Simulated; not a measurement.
The following input was run with an electronic-structure code.

```yaml
crystal:
  lattice:
    - [-2.1757775877, 2.1423820589, 4.7411853444]
    - [2.1757775877, -2.1423820589, 4.7411853444]
    - [2.1757775877, 2.1423820589, -4.7411853444]
  atoms:
    - { symbol: Hf, position: [0.7268939036, 0.2268939036, 0.5] }
    - { symbol: Hf, position: [0.2731060964, 0.7731060964, 0.5] }
    - { symbol: Hf, position: [0.5, 0.5, 0.0] }
    - { symbol: Ga, position: [0.0, 0.0, 0.0] }
basis:
  ecutwfc: 420
kpoints:
  mp_grid: { grid: [12, 12, 12] }
hamiltonian:
  xc: pbe
scf:
  occupations: { method: gaussian, width: 0.1 }
output:
  forces: true
  stress: true
  eigenvalues: true
```

Launched with
```bash
dft run input.yaml --threads 1 --pin off --max-ram 1331MiB --backend cpu --events-out ev --progress --plain --runs-dir out
```

These are results of DFT PBE, scalar-relativistic, plane waves, PAW, not measurements.

Part of what the program printed, abridged:

```
Pseudopotentials: kind: paw
Pseudopotential: Hf, paw, valence charge 26, recommended cutoff 420 eV (normal)
Pseudopotential: Ga, paw, valence charge 13, recommended cutoff 420 eV (normal)
Functional definition: PBE
Crystal: 4 atoms, lattice volume = 88.401 Å³
Basis set: ecut = 420 eV, 1731 PW (Γ), exchange–correlation on 80×80×80 points (8 copies of the dense FFT grid, shifted against one another)
Bands: 55, of which v1, the nominal top of the filled ones, is band 46 counted from 1 (45 counted from 0)
Symmetry: 8 space group operations
Space group: Immm (ITA 71), of the structure as read, at distance tolerance 4.5e-5 Å
k-points: 280 of 1728
Initial density: superposition of atomic densities (neutral atoms: chi_scale 0, normalization atom), corrected by the library's trained network
Initial wavefunctions: pseudopotential atomic-orbital guess
Functional: x = pbe(κ = 0.804, μ = 0.21951497), c = pbe(β = 0.06672455)
SCF iter   1: F=—  HF=-50947.638905 eV  |F-HF|=—  |Δ(HF+E_count)|=         —  Δρ=3.12e-3  dr2=9.36e-3  ethr=1.77e-3  ⟨swp⟩=5.6  Hψ=46416  notcnv=0  defer=1
SCF iter   2: F=—  HF=-50947.639182 eV  |F-HF|=—  |Δ(HF+E_count)|=   2.77e-4  Δρ=1.85e-3  dr2=2.41e-3  ethr=1.03e-5  ⟨swp⟩=2.0  Hψ=20058  notcnv=0  defer=1
SCF iter   3: F=—  HF=-50947.639713 eV  |F-HF|=—  |Δ(HF+E_count)|=   5.31e-4  Δρ=6.26e-4  dr2=3.83e-4  ethr=2.64e-6  ⟨swp⟩=2.0  Hψ=22621  notcnv=0  defer=1
SCF iter   4: F=—  HF=-50947.639404 eV  |F-HF|=—  |Δ(HF+E_count)|=   3.09e-4  Δρ=3.09e-4  dr2=1.10e-4  ethr=4.20e-7  ⟨swp⟩=2.0  Hψ=27481  notcnv=0  defer=1
SCF iter   5: F=—  HF=-50947.639405 eV  |F-HF|=—  |Δ(HF+E_count)|=   5.74e-7  Δρ=7.27e-5  dr2=4.49e-6  ethr=1.20e-7  ⟨swp⟩=2.0  Hψ=19130  notcnv=0  defer=1
SCF iter   6: F=—  HF=-50947.639408 eV  |F-HF|=—  |Δ(HF+E_count)|=   3.38e-6  Δρ=3.16e-5  dr2=7.19e-7  ethr=4.94e-9  ⟨swp⟩=2.0  Hψ=27186  notcnv=0  defer=1
SCF iter   7: F=—  HF=-50947.639407 eV  |F-HF|=—  |Δ(HF+E_count)|=   5.97e-7  Δρ=1.89e-5  dr2=2.58e-7  ethr=7.90e-10  ⟨swp⟩=2.4  Hψ=27604  notcnv=0  defer=1
SCF iter   8: F=-50947.639407 eV  HF=-50947.639408 eV  |F-HF|=4.46e-8  |Δ(HF+E_count)|=   4.74e-9  Δρ=5.02e-6  dr2=2.46e-8  ethr=1.10e-10  ⟨swp⟩=8.4  Hψ=64770  notcnv=0
SCF 1 converged in 8 iterations: F = -50947.639407 eV  dr2 = 2.46e-8
SCF converged after 8 iterations
Free energy (F): -50947.639407 eV
Harris-Foulkes:  -50947.639408 eV  (|F-HF|=4.46e-8)
Internal energy: -50947.615383 eV  (E = F + TS)
E sigma→0 (E₀):  -50947.627395 eV
Entropy (-TS):   -0.024024 eV (-6.006 meV/atom)
Fermi energy:    16.949589 eV
--- Per-component energies (eV) ---
  E_band       = -60.238862
  E_kinetic    = 1381.854607
  E_local      = -17859.265881  (includes V_loc(G=0)·N_el)
  E_nonlocal   = -3310.468369
  E_hartree    = 8360.425724
  E_xc         = -966.880065
  E_vxc        = -853.386920  (∫ρ·V_xc dr)
  E_paw        = -22769.651938  (= ΣΔE_a)
  E_vpaw       = 3860.185979  (= ΣTr[D̂ρ^β])
  E_aug_tail   = -0.000110  (compensation charges beyond the density's cutoff)
  E_ewald      = -15783.629352
  E_smearing   = -0.024024  (= −TS)
--- Forces (eV/Å), atoms counted from 1 ---
  atom   1  Hf     0.00000000     0.00000000     0.93912481
  atom   2  Hf     0.00000000     0.00000000    -0.93912481
  atom   3  Hf     0.00000000     0.00000000     0.00000000
  atom   4  Ga     0.00000000     0.00000000     0.00000000
--- Stress (GPa, compression-positive) ---
       -4.638565       0.000000       0.000000
        0.000000      -9.838581       0.000000
        0.000000       0.000000      -5.576925
  P = ⅓ Tr σ = -6.6847 GPa (-66.847 kbar)
--- Band table (eV; the first three rows and the last of 280) ---
  k-point 0: bands = ["-45.0745", "-44.9515", "-44.9021", "-13.9047", "-13.8254", "-13.7987", "-13.7976", "-13.7847", "-13.5996", "-13.3564", "-13.3484", "-13.2585", "2.6466", "2.6520", "2.6538", "2.6649", "2.6735", "4.8961", "4.8964", "4.9438", "4.9598", "4.9713", "4.9907", "4.9917", "5.0631", "5.0655", "5.0679", "5.0691", "5.0720", "5.0809", "5.0841", "5.0857", "5.0977", "5.0979", "5.1068", "5.1074", "5.1131", "5.1165", "8.5662", "13.6720", "14.5457", "15.6730", "15.8514", "15.8847", "16.5955", "16.9355", "17.2910", "17.7410", "18.1693", "19.4958", "19.5027", "20.3308", "20.5932", "21.4105", "22.0466"]
  k-point 1: bands = ["-45.0739", "-44.9502", "-44.9040", "-13.9108", "-13.8405", "-13.8002", "-13.7950", "-13.7481", "-13.5857", "-13.3684", "-13.3595", "-13.2736", "2.6477", "2.6533", "2.6536", "2.6665", "2.6732", "4.8963", "4.8966", "4.9439", "4.9600", "4.9712", "4.9906", "4.9911", "5.0616", "5.0668", "5.0691", "5.0695", "5.0713", "5.0811", "5.0842", "5.0874", "5.0958", "5.0990", "5.1039", "5.1069", "5.1129", "5.1181", "8.7060", "13.7651", "14.6346", "15.2009", "15.6171", "16.1216", "16.7981", "16.8107", "17.1342", "17.6339", "18.5903", "19.4712", "19.5700", "20.2942", "20.7139", "20.9716", "21.9015"]
  k-point 2: bands = ["-45.0724", "-44.9464", "-44.9091", "-13.9216", "-13.8774", "-13.8041", "-13.7855", "-13.6513", "-13.5541", "-13.4500", "-13.3689", "-13.2875", "2.6491", "2.6529", "2.6572", "2.6709", "2.6723", "4.8966", "4.8970", "4.9443", "4.9607", "4.9711", "4.9895", "4.9901", "5.0615", "5.0673", "5.0677", "5.0712", "5.0715", "5.0810", "5.0845", "5.0886", "5.0951", "5.0973", "5.0980", "5.1102", "5.1142", "5.1186", "9.1066", "13.7617", "14.6788", "14.8700", "15.4784", "16.3152", "16.5310", "16.5932", "17.2436", "17.4415", "19.2865", "19.4076", "19.7662", "20.0672", "20.6174", "21.0296", "21.3628"]
  k-point 279: bands = ["-45.0690", "-44.9585", "-44.9007", "-13.9731", "-13.8991", "-13.6977", "-13.6955", "-13.6735", "-13.5776", "-13.5006", "-13.3482", "-13.3159", "2.6469", "2.6504", "2.6508", "2.6608", "2.6703", "4.8965", "4.8970", "4.9471", "4.9640", "4.9731", "4.9929", "4.9933", "5.0593", "5.0661", "5.0679", "5.0720", "5.0732", "5.0798", "5.0833", "5.0841", "5.0936", "5.0987", "5.1048", "5.1064", "5.1138", "5.1147", "9.8264", "11.6119", "14.0424", "15.0852", "15.6441", "16.0746", "16.2861", "17.3914", "17.7290", "17.8007", "18.5522", "19.4514", "20.0098", "20.0442", "21.2912", "21.6966", "21.8694"]
```

The run converged.

Spin–orbit coupling is left out, which can shift energies with elements as heavy as these.

Time and hardware: the PBE single point behind this (4 atoms in its input) took 36 s on one thread (processor not recorded). The program was a development build.
